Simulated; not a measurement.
A run. Input:

Input:
```yaml
crystal:
  lattice:
    - [6.1695634481, 0.0, 0.0]
    - [0.0, 3.5199965516, 0.0]
    - [-0.0015043614, 0.0, 6.9664389425]
  atoms:
    - { symbol: V, position: [0.740799261, 0.25, 0.7185757387] }
    - { symbol: V, position: [0.259200739, 0.75, 0.2814242613] }
    - { symbol: V, position: [0.1938827823, 0.25, 0.9021168179] }
    - { symbol: V, position: [0.8061172177, 0.75, 0.0978831821] }
    - { symbol: O, position: [0.7411280173, 0.75, 0.8040635276] }
    - { symbol: O, position: [0.2588719827, 0.25, 0.1959364724] }
    - { symbol: O, position: [0.0385278761, 0.25, 0.6984432291] }
    - { symbol: O, position: [0.9614721239, 0.75, 0.3015567709] }
    - { symbol: O, position: [0.4429873116, 0.25, 0.8260870056] }
    - { symbol: O, position: [0.5570126884, 0.75, 0.1739129944] }
    - { symbol: O, position: [0.1433303813, 0.75, 0.967976245] }
    - { symbol: O, position: [0.8566696187, 0.25, 0.032023755] }
    - { symbol: O, position: [0.6758449413, 0.25, 0.5024435178] }
    - { symbol: O, position: [0.3241550587, 0.75, 0.4975564822] }
kpoints:
  mp_grid: { grid: [4, 6, 4] }
hamiltonian:
  xc: lda
  pseudopotentials: { paw: { folder: ./paw }, kind: paw }
scf:
  occupations: { method: fixed }
phonons:
  method: dfpt
  response_accuracy: low
  qmesh: [2, 3, 2]
  interpolated_qmesh: [9, 15, 8]
  dielectric: true
  rigid_motions: translations
  temperatures: { t_max: 1000, t_step: 50 }
  qpath:
    path:
      - [[0.0, 0.0, 0.0], [0.0, 0.5, 0.0], [0.0, 0.5, 0.5], [0.0, 0.0, 0.5], [0.0, 0.0, 0.0], [-0.5, 0.0, 0.5], [-0.5, 0.5, 0.5], [0.0, 0.5, 0.0], [-0.5, 0.5, 0.0], [-0.5, 0.0, 0.0], [0.0, 0.0, 0.0]]  # Γ-Z-D-B-Γ-A-E-Z-C_2-Y_2-Γ
    npoints: 8
```

Output (shortened):

```
WARN phonons: the dynamical matrix that this run interpolates holds no multipole term above the dipole-dipole one, and a site of this crystal is no centre of …
zone centre: on kpoints.mp_grid the ground state, and the responses unless they are solved on pairs of k-points, stand on 52 of the mesh's 96 k-points, reduced …
Pseudopotentials: kind: paw
Pseudopotential: V, paw, valence charge 13
Pseudopotential: O, paw, valence charge 6
Functional definition: SPW92
Crystal: 14 atoms, lattice volume = 151.289 Å³
Basis set: ecut = 420 eV, 2973 PW (Γ), exchange–correlation on 90×48×96 points (8 copies of the dense FFT grid, shifted against one another)
Bands: 70, of which v1, the nominal top of the filled ones, is band 56 counted from 1 (55 counted from 0)
Symmetry: 4 space group operations
k-points: 52 of 96 (irreducible under 1 space group operation, time reversal used)
PAW frozen core: V, regenerated for the run's functional, and the local potential with it
PAW frozen core: O, regenerated for the run's functional, and the local potential with it
Initial density: superposition of atomic densities (chi_scale 0.1, normalization cell, long waves kept (reshape's long-wave potential 0.38 eV rms))
Initial wavefunctions: pseudopotential atomic-orbital guess
Eigensolver: davidson
Functional: x = slater, c = lda
all-band conjugate gradients solve this SCF's bands
SCF 1 converged in 21 iterations: F = -17001.193982 eV  dr2 = 5.97e-11
── the response to a field inside a basis, on 6×8×4 k-points: an SCF that follows is theirs, and a resumed run solves both again ──
Crystal: 14 atoms, lattice volume = 151.289 Å³
Bands: 57, of which v1, the nominal top of the filled ones, is band 56 counted from 1 (55 counted from 0)
k-points: 48 of 192
Initial density: handed on by an earlier stage of this run
Initial wavefunctions: pseudopotential atomic-orbital guess (no wavefunctions were taken with the density)
Eigensolver: Dense (48 Hₖ)
all-band conjugate gradients don't solve this SCF's bands (scf.eigensolver.kind)
SCF 1 converged in 7 iterations: F = -17001.035533 eV  dr2 = 6.49e-8
WARN: field response: ε∞ stands inside a basis, on 6×8×4 points …
WARN: phonon interpolation: 116 periodic images of 66 blocks of the force constants (a block to an ordered pair of atoms and a translation) lie up to 4.65e-3 Å …
WARN: on the 9×15×8 q-mesh 24 entries of the irreducible table, 8.148e-2 modes per cell, the lowest at -26.21 cm⁻¹, stand at or below zero and are read as no …
SCF converged after 21 iterations
Free energy (F): -17001.193982 eV
Harris-Foulkes:  -17001.193982 eV  (|F-HF|=4.73e-11)
[...]
        538.99      1             0.0000
        589.12      1             0.0000
        602.37      1            13.9122
        628.03      1             5.5210
        675.63      1             0.0000
        747.49      1             0.0000
        844.18      1            79.5452
        970.72      1             0.0000
       1020.78      1           117.0148
       1088.97      1            51.6290
       1089.53      1             0.0000
  optical modes at Γ + LO–TO along q̂ = [0.0000, 1.0000, 0.0000]:
      ω (cm⁻¹)  modes    IR ((D/Å)²/amu)
         96.97      1             0.0000
        104.95      1             0.0000
        119.38      1             0.1188
        158.16      1             0.0000
        181.20      1             0.0000
        194.83      1            21.6200
        217.02      1             0.0000
        225.06      1            30.3444
        226.26      1             0.2180
        231.73      1             0.0000
        235.57      1             0.0000
        246.87      1             4.8595
        269.01      1             0.0000
        276.23      1             0.0000
        277.49      1             0.0000
        293.47      1            21.1366
        299.79      1             0.5454
        307.35      1             0.0000
        326.96      1             7.2418
        331.26      1             0.0000
        340.79      1             5.1191
        349.87      1             3.0631
        355.48      1             0.0000
        434.25      1             0.0000
        477.55      1             0.0000
        483.19      1             4.0415
        507.03      1            12.5738
        538.99      1             0.0000
        570.53      1            29.0072
        589.12      1             0.0000
        623.40      1             2.0947
        675.63      1             0.0000
        741.95      1            95.4362
        747.49      1             0.0000
        844.83      1           314.4629
        949.29      1            51.1638
        970.72      1             0.0000
       1077.79      1            21.3084
       1089.53      1             0.0000
  optical modes at Γ + LO–TO along q̂ = [0.0000, 0.0000, 1.0000]:
      ω (cm⁻¹)  modes    IR ((D/Å)²/amu)
         96.97      1             0.0000
        104.95      1             0.0000
        113.40      1             5.7776
        158.16      1             0.0000
        181.20      1             0.0000
        196.25      1            17.3367
        214.75      1            34.0638
        217.02      1             0.0000
        227.70      1            30.5732
        231.73      1             0.0000
        235.57      1             0.0000
        246.87      1             4.8713
        257.73      1            75.2229
        269.01      1             0.0000
        276.23      1             0.0000
        277.49      1             0.0000
        294.88      1            21.7377
        306.41      1             8.0167
        307.35      1             0.0000
        327.18      1             7.6652
        331.26      1             0.0000
        350.52      1             3.5112
        355.48      1             0.0000
        434.25      1             0.0000
        473.55      1           193.9568
        477.55      1             0.0000
        487.15      1             0.5564
        537.02      1            10.3708
        538.99      1             0.0000
        574.97      1            30.3693
        589.12      1             0.0000
        628.03      1             5.5210
        675.63      1             0.0000
        747.49      1             0.0000
        763.11      1           102.2331
        970.68      1            41.1184
        970.72      1             0.0000
       1089.53      1             0.0000
       1108.62      1            31.4527
  non-analytic LO–TO correction: the dipole-dipole term of the run's Born effective charges and high-frequency dielectric tensor (where they are solved with …
--- Phonons (arbitrary-q DFPT): 8 irreducible q on the 2×3×2 mesh ---
  q = [0.0000, 0.0000, 0.0000] (star 1, of the zone-centre solve; hermiticity 2.95e-6, symmetrization 6.91e-7):  0.00  0.00 0.00 96.97 104.95 113.40 158.16 181.20 194.83 214.75 217.02 225.06 231.73 235.57 246.87 257.73 269.01 276.23 277.49 293.47 306.41 …
  q = [0.0000, 0.0000, -0.5000] (star 1, 21 solved perturbations on 40 of 96 k-point pairs; hermiticity 6.41e-6, symmetrization 1.92e-6): 45.98 48.23 56.00 84.13 89.20 114.95 155.66 173.57 197.71 212.12 213.90 232.69 233.31 234.51 251.49 252.30 263.15 273.94 …
  q = [0.0000, 0.3333, 0.0000] (star 2, 21 solved perturbations on 60 of 96 k-point pairs; hermiticity 2.91e-6, symmetrization 2.26e-11): 107.24 116.48 116.90 160.44 168.02 174.73 182.99 191.03 197.99 204.34 223.23 239.05 241.71 246.66 258.64 269.24 294.48 …
  q = [0.0000, 0.3333, -0.5000] (star 2, 21 solved perturbations on 60 of 96 k-point pairs; hermiticity 7.38e-6, symmetrization 4.25e-6): 99.37 109.82 111.53 154.45 168.59 178.52 189.70 195.29 196.17 217.45 227.31 230.50 235.88 248.72 260.83 266.64 293.88 …
  q = [-0.5000, 0.0000, 0.0000] (star 1, 21 solved perturbations on 40 of 96 k-point pairs; hermiticity 2.80e-6, symmetrization 2.71e-14): 76.43 79.61 80.53 88.57 139.04 148.74 166.07 170.42 198.63 210.20 217.20 229.85 245.56 258.38 258.81 264.43 266.35 …
  q = [-0.5000, 0.0000, -0.5000] (star 1, 21 solved perturbations on 40 of 96 k-point pairs; hermiticity 5.94e-6, symmetrization 2.60e-6): 72.08 75.41 96.63 100.34 130.94 147.16 156.91 179.10 196.67 198.45 220.86 240.38 241.05 260.63 261.71 264.53 270.31 …
  q = [-0.5000, 0.3333, 0.0000] (star 2, 21 solved perturbations on 60 of 96 k-point pairs; hermiticity 3.03e-6, symmetrization 1.75e-11): 109.77 115.29 145.48 154.28 168.96 179.06 184.70 191.81 201.35 220.88 237.07 240.63 251.37 251.60 275.88 281.52 287.17 …
  q = [-0.5000, 0.3333, -0.5000] (star 2, 21 solved perturbations on 60 of 96 k-point pairs; hermiticity 5.42e-6, symmetrization 2.89e-6): 111.28 127.25 150.29 153.00 164.70 167.46 180.06 182.00 204.70 224.06 236.20 242.15 254.21 263.47 274.17 280.35 283.28 …
  sum rule: each row above includes the acoustic sum rule's correction from the zone centre's row sums; it moved no ω² by more than (2.64 cm⁻¹)²
  mesh force constants: q→R imaginary residual 1.18e-16; ASR residual 4.103e-4 → 0.000e0 eV/Å²; symmetrization residual 1.776e-15 eV/Å²
  interpolated dispersion: 82 rows × 42 modes
  density of states and harmonic sums: on the 9×15×8 q-mesh, interpolated from the force constants of a 2×3×2 supercell (with the dipole–dipole term)
  largest difference from the sums on the solved wave vectors: F 2.43e-2 eV, S 3.93e-5 and C_V 1.36e-5 eV/K
  zero-point energy: 1.100132 eV/cell   skipped modes (ω ≤ 0): 27, of them read as no rigid motion or as one in doubt …
```

Cost: about 3 core-hours (a rough figure) on shared cores.

Space group P2_1/m. The workflow started from a Materials Project entry (that database holds measured and hypothetical structures alike); the Crystallography Open Database copy checked does not list it. COD files the formula under space group No. 31, 59. Whether it is the stable phase at ambient conditions was not checked. The cell was relaxed with LDA under the symmetry of its start. The run is not spin-polarised. No Hubbard U is applied. A crystal of weakly bound layers computed without a dispersion correction: the cell and the soft elastic constants depend strongly on that.

Potentials: the earlier of the program's two PAW sets. The files were generated under PBE; for other functionals the program regenerates the frozen cores, and for LDA and PBEsol the local potential too.

The program is a plane-wave DFT code.
